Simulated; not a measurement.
Fe2O3:
```cif
data_Fe12O18
_chemical_formula_sum 'Fe12 O18'
_space_group_name_H-M_alt 'R-3c :H'
_space_group_IT_number 167
_space_group_name_Hall '-R 3 2"c'
_cell_length_a 5.09681
_cell_length_b 5.09681
_cell_length_c 13.77747
_cell_angle_alpha 90.000
_cell_angle_beta 90.000
_cell_angle_gamma 120.000
loop_
_atom_site_label
_atom_site_type_symbol
_atom_site_symmetry_multiplicity
_atom_site_Wyckoff_symbol
_atom_site_fract_x
_atom_site_fract_y
_atom_site_fract_z
_atom_site_occupancy
Fe1 Fe 12 c 0.00000 0.00000 0.14489 1
O1 O 18 e 0.30536 0.30536 0.25000 1
```
(The calculation used a cell of 10 atoms; values per cell refer to that cell.)
The run is spin-polarised, with all Fe moments parallel (ferromagnetic), not in the antiferromagnetic order of real hematite.

Relaxed at zero pressure with plane-wave PAW r²SCAN.

Task: The volume is raised by 9 % and shape and atoms relax at that volume. What pressure results, and how do the axes share the change?

Result: -15.2 GPa; a 2.5 %, b 2.5 %, c 3.7 %; the energy rises by 47 meV/atom.

Task: The gap sampled on the k-mesh is 0.35 eV before. And after?

Result: 0.64 eV.

Task: Give the new structure.

Result: 
Space group R-3c, hexagonal axes (No. 167); a = b = 5.225 Å, c = 14.292 Å, α = β = 90.00°, γ = 120.00°

| atom | site | symmetry | x | y | z |
|---|---|---|---|---|---|
| Fe | 12c | 3. | 0.0000 | 0.0000 | 0.1450 |
| O | 18e | .2 | 0.3061 | 0.3061 | 0.2500 |

The phase is kept; no other phase was compared at this pressure.

The r²SCAN relaxation kept the symmetry of its start. Magnetic state: ferromagnetic. Two collinear starts both ended in this state, and no start had Fe moments opposed to each other, so it is not shown to be the ground state. Textbook magnetic order: antiferromagnetic. The program gave a warning on the electronic state, which may not be the lowest. No Hubbard U is applied.

Potentials: the later of the program's two PAW sets.
